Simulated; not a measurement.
Computed with an electronic-structure code, DFT PBE, scalar-relativistic, plane waves, PAW. All cells share a 420 eV cutoff and Γ-centred k meshes spaced at most about 0.3 Å⁻¹ (about 0.25 or finer for metals, 2π included). Spin is collinear in cells that carry moments; the others ran without spin or lost their moments.

Temperature and zero-point effects are left out.

Two relaxed structures of KVAs2:

A. (parallel moments up to 1.5 μB)

```
CELL_PARAMETERS angstrom
4.75060 0.00000 0.00000
0.00000 4.75060 0.00000
0.00000 0.00000 5.35731
ATOMIC_POSITIONS crystal
K 0.50000 0.50000 0.50000
V 0.00000 0.00000 0.00000
As 0.50000 0.00000 0.00000
As 0.00000 0.50000 0.00000
```

B. (no moments)

```
CELL_PARAMETERS angstrom
3.42809 0.00000 0.00000
-1.71405 2.96881 0.00000
0.00000 0.00000 8.49567
ATOMIC_POSITIONS crystal
K 0.66667 0.33333 0.00000
V 0.66667 0.33333 0.50000
As 0.00000 0.00000 0.68934
As 0.00000 0.00000 0.31066
```

Question: Which would you expect to be lower, and how large is the difference?

Answer: B is lower, by 106 meV/atom. A has space group P4/mmm (No. 123), 30.2 Å³/atom and no gap on its mesh; B has space group P-6m2 (No. 187), 21.6 Å³/atom and no gap. Counting As atoms around K and V (those within 1.25 times the shortest such distance or 1.15 times the sum of covalent radii, 1.27 where that leaves under three), A has K 8, V 4 and B has K 6, V 6. Their magnetic states differ too. The denser one is the lower, and pressure would at first widen the difference. In A, K is surrounded by 8 As at 3.58 Å; V is surrounded by 4 As at 2.38 Å; As is surrounded by 2 V at 2.38 Å, 4 As at 3.36 Å and 4 K at 3.58 Å. In B, K is surrounded by 6 As at 3.30 Å and 6 K at 3.43 Å; V is surrounded by 6 As at 2.55 Å; around As lie 3 V at 2.55 Å, 1 As at 3.22 Å and 3 K at 3.30 Å. Both come from invented guesses.

The magnetic state reached may not be the lowest. Cells relaxed within their symmetry can be saddle points. Some structure types and database cells were kept out of the candidates from the start, so a known form may be missing.
